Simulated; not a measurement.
K₂Sn₂O₃:
```cif
data_K6O9Sn6
_chemical_formula_sum 'K6 Sn6 O9'
_space_group_name_H-M_alt 'R-3m :H'
_space_group_IT_number 166
_space_group_name_Hall '-R 3 2"'
_cell_length_a 6.01172
_cell_length_b 6.01172
_cell_length_c 14.26131
_cell_angle_alpha 90.000
_cell_angle_beta 90.000
_cell_angle_gamma 120.000
loop_
_atom_site_label
_atom_site_type_symbol
_atom_site_symmetry_multiplicity
_atom_site_Wyckoff_symbol
_atom_site_fract_x
_atom_site_fract_y
_atom_site_fract_z
_atom_site_occupancy
K1 K 3 b 0.00000 0.00000 0.50000 1
K2 K 3 a 0.00000 0.00000 0.00000 1
Sn1 Sn 6 c 0.00000 0.00000 0.24162 1
O1 O 9 d 0.50000 0.50000 0.50000 1
```
(The calculation used a cell of 7 atoms; values per cell refer to that cell.)

Relaxed at zero pressure with the unnamed program at the r²SCAN level (PAW).

Q: The volume is raised by 6 % and shape and atoms relax at that volume. What pressure results, and how do the axes share the change?

A: -1.5 GPa; a 1.3 %, b 1.3 %, c 3.3 %; the energy rises by 6 meV/atom.

Q: The gap sampled on the k-mesh is 1.35 eV before. And after?

A: 1.52 eV.

Q: Give the new structure.

A: 
Space group R-3m, hexagonal axes (No. 166); a = 6.090 Å, b = 6.090 Å, c = 14.733 Å, α = 90.00°, β = 90.00°, γ = 120.00°

```tsv
atom	site	symmetry	x	y	z
K	3b	-3m	0.0000	0.0000	0.5000
K	3a	-3m	0.0000	0.0000	0.0000
Sn	6c	3m	0.0000	0.0000	0.2380
O	9d	.2/m	0.5000	0.5000	0.5000
```

The phase is kept; no other phase was compared at this pressure.

The workflow started from a Materials Project entry (that database holds measured and hypothetical structures alike); the Crystallography Open Database files this formula in space group No. 166, but the cells were not matched. Whether it is the stable phase at ambient conditions was not checked. Symmetry was held in the r²SCAN relaxation; whether a distortion lowers the energy is not shown. Scalar-relativistic: spin–orbit coupling is off unless named, which matters more the heavier the elements.

Potentials: the earlier of the program's two PAW sets. The files were generated under PBE; for other functionals the program regenerates the frozen cores, and for LDA and PBEsol the local potential too.
